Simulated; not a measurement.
Mo₂N:
Space group I4₁/amd, origin choice 1 (No. 141); a = b = 4.2138 Å, c = 7.9512 Å, α = β = γ = 90.00°

| atom | site | symmetry | x | y | z |
|---|---|---|---|---|---|
| Mo | 8e | 2mm. | 0.0000 | 0.0000 | 0.2393 |
| N | 4b | -4m2 | 0.0000 | 0.0000 | 0.5000 |
(The calculation used a cell of 6 atoms; values per cell refer to that cell.)

Relaxed with PBEsol.

Q: Decompose the optical modes at the zone centre into irreducible representations, and say which are infrared and Raman allowed.

A: Point group 4/mmm: Γ_opt = A1g + A2u + 2B1g + B2u + 3Eg + 2Eu. Infrared: A2u, Eu. Raman: A1g, B1g, Eg.

Q: Assign frequencies (DFPT, PBEsol in a plane-wave PAW code).

A: B1g 39i, Eg 119, Eu 171, Eg 178, A1g 217, B2u 225, Eu 403, Eg 423, B1g 605, A2u 641 cm⁻¹.

Subscripts of B labels follow the axes of the standard setting.

Space group I4_1/amd (anti-anatase). The workflow started from a Materials Project entry (that database holds measured and hypothetical structures alike); the Crystallography Open Database files this formula in space group No. 141, but the cells were not matched. Its standing as an ambient phase is unchecked. Symmetry was held in the PBEsol relaxation; phonons show weakly imaginary modes. No spin polarisation was allowed. As this level gives no gap, phonon frequencies hold no LO–TO term and depend on the k-mesh and smearing (Fermi–Dirac, 0.1 eV here).

Potentials: the earlier of the program's two PAW sets. The files were generated under PBE; for other functionals the program regenerates the frozen cores, and for LDA and PBEsol the local potential too.
